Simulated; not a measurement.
Given:

CsSnI3:
```yaml
crystal:
  lattice:
    - [6.27144, 0.00000, 0.00000]
    - [0.00000, 6.27144, 0.00000]
    - [0.00000, 0.00000, 6.27144]
  atoms:
    - { symbol: Cs, position: [0.00000, 0.00000, 0.00000] }
    - { symbol: I, position: [0.00000, 0.50000, 0.50000] }
    - { symbol: I, position: [0.50000, 0.00000, 0.50000] }
    - { symbol: I, position: [0.50000, 0.50000, 0.00000] }
    - { symbol: Sn, position: [0.50000, 0.50000, 0.50000] }
```

This is the PBE-relaxed structure.

Problem. All from PBE (plane waves, PAW), unless another level is named. Estimate the Bader charges.

Solution. Cs +0.87, I -0.59, Sn +0.90 e.

Space group Pm-3m (cubic perovskite). This is a known high-temperature phase of the composition, computed here at zero pressure and temperature. The cell was relaxed with PBE under the symmetry of its start; of distortions, only those at the zone centre were tested. Spin–orbit coupling is left out wherever it is not named.

Potentials: the later of the program's two PAW sets.
